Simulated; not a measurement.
Si in space group P6_3/mmc (No. 194; Si on 4f, Si on 4e) at seven volumes, r²SCAN (plane waves, PAW), shape and atoms relaxed at each. One row is withheld.

```
V (Å³/atom)  P (GPa)  gap on the k-mesh (eV)
-----------  -------  ----------------------
18.340         11.11                    0.56
18.945          6.82                    0.64
19.550          3.15                    0.70
20.154          0.00                    0.77
20.759         -2.69                    0.82
21.363             ?                       ?
21.968         -6.95                    0.92
```

Task: Fit the shown pressures and predict the withheld one.

Result: P = (3/2)B₀(x^(7/2) − x^(5/2))[1 + (3/4)(B′ − 4)(x − 1)] with x = (V₀/V)^(2/3). Least squares on the six rows gives V₀ = 20.155 Å³/atom, B₀ = 96.6 GPa, B′ = 4.18. At V = 21.363, x = 0.9619 and P = -4.98 GPa. The run itself gave -4.99 GPa.

Task: Do the same for the gap.

Result: A parabola in y = ln(V/V₀) gives E_g = 0.77 + (2.0)y + (-2)y² eV; at y = 0.0582 the fit with unrounded coefficients gives 0.87 eV. The run gave 0.87 eV.

The start of the workflow was typed in or built on a structure type; the Crystallography Open Database copy checked does not list it. It is not the phase usual at ambient conditions (space group No. 227). The cell was relaxed with r²SCAN under the symmetry of its start; whether a distortion lowers the energy is not shown.

Potentials: the later of the program's two PAW sets.
